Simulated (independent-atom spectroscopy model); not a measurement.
Model calculation of the specular X-ray reflectivity by Parratt recursion with Névot-Croce roughness and Henke factors; no beam divergence or background; θ is the grazing angle of incidence, not 2θ. Photon energy 10000 eV (λ = 1.2398 Å).

Q: A film of Bi₂Se₃ lies on Si (density 2.33 g/cm³, roughness 0.75 nm). What thickness, density and surface roughness give this curve?

```
θ (°)  log₁₀ R
  0.1    -0.02
 0.15    -0.04
  0.2    -0.10
 0.25    -0.31
  0.3    -0.94
 0.35    -2.12
  0.4    -1.76
 0.45    -1.88
  0.5    -2.45
 0.55    -3.21
  0.6    -2.80
 0.65    -2.76
  0.7    -3.10
 0.75    -3.84
  0.8    -3.84
 0.85    -3.55
  0.9    -3.66
 0.95    -4.13
    1    -4.82
 1.05    -4.45
  1.1    -4.31
 1.15    -4.53
  1.2    -5.11
 1.25    -5.52
  1.3    -5.14
 1.35    -5.11
  1.4    -5.41
 1.45    -6.07
  1.5    -6.19
 1.55    -5.89
  1.6    -5.95
 1.65    -6.34
  1.7    -7.03
 1.75    -6.91
  1.8    -6.72
 1.85    -6.86
  1.9    -7.32
 1.95    -7.95
    2    -7.72
 2.05    -7.62
```

A: The curve was made with thickness 14.7 nm, density 5.84 g/cm³ and roughness 0.73 nm. In a fit the fringe spacing fixes the thickness, the fringe contrast, and the critical angle where the film's is the higher one, the density, and the decay at high angle the roughness. Three successive clear minima on this grid, from 1.5° to 1.95°, give λ/(2Δsin θ) ≈ 16 nm without a refraction correction.
